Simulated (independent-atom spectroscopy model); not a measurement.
**CeCuNi: ion backscattering**

Material: CeCuNi, density 8.355 g/cm³ (from a DFT-relaxed cell). Simulated ion backscattering from a thin film (Rutherford cross sections with L'Ecuyer screening, mean atomic weights, no energy loss or resonances); ideal resolution, and atoms about as light as the ion give no peak.

Conditions: 2.3 MeV ⁴He ions, scattering angle 150°.

```
energy (keV)  assignment  relative intensity  kinematic factor  cross section (b/sr)
        1782          Ni                23.3            0.7750                 0.872
        1818          Cu                25.0            0.7903                 0.936
        2067          Ce               100.0            0.8988                  3.74
```

Task: How do the shares of the listed intensity compare with the atomic fractions?

Result: Ce: 67.4 % of the intensity, 33.3 % of the atoms; Cu: 16.9 % of the intensity, 33.3 % of the atoms; Ni: 15.7 % of the intensity, 33.3 % of the atoms. The Rutherford cross section grows roughly as Z².
